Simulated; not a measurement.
One crystal and one scan (energy over volume and axial ratio) at two levels, PBE (plane waves to 420 eV, PAW, scalar-relativistic) and r2SCAN (plane waves to 500 eV, PAW, scalar-relativistic), each from its own relaxed cell and on its own mesh. The cell shown is that of PBE.

ScPt$_{3}$ (Cu3Au type)

```
ScPt3
1.0
    4.00578     0.00000     0.00000
    0.00000     4.00578     0.00000
    0.00000     0.00000     4.00578
Sc Pt
1 3
Cartesian
  0.00000   0.00000   0.00000
  2.00289   2.00289   0.00000
  0.00000   2.00289   2.00289
  2.00289   0.00000   2.00289
```

Two coordinates are scanned: the volume, and the ratio of the stretch along z (the conventional c axis) to the stretch across it. Atoms keep their fractional coordinates.

The energy includes the smearing's −TS. ScPt3 is run without spin polarisation. ScPt3 was relaxed with its symmetry unable to fall. Spin-orbit coupling is left out, though Pt is heavy. With partly filled bands, the response to shear is sensitive to the k mesh, so small differences along c/a are uncertain. Percentages come from the unrounded values. Both scans cover V/V₀ from 0.920 to 1.080 and (c/a)/(c/a)₀ from 0.920 to 1.080.

```tsv
quantity	PBE	r2SCAN	PBE − r2SCAN
Lattice constant a (Å)	4.006	3.978	+0.028 (+0.7 %)
Shear modulus C′ = (C11 − C12)/2 (fit, atoms clamped) (GPa)	68	73	-5 (-7 %)
```

PBE gives the higher value for: lattice constant a. PBE gives the lower value for: shear modulus C′.

(Under strain, the slope of the energy per volume gives the stress and its curvature an elastic modulus.)
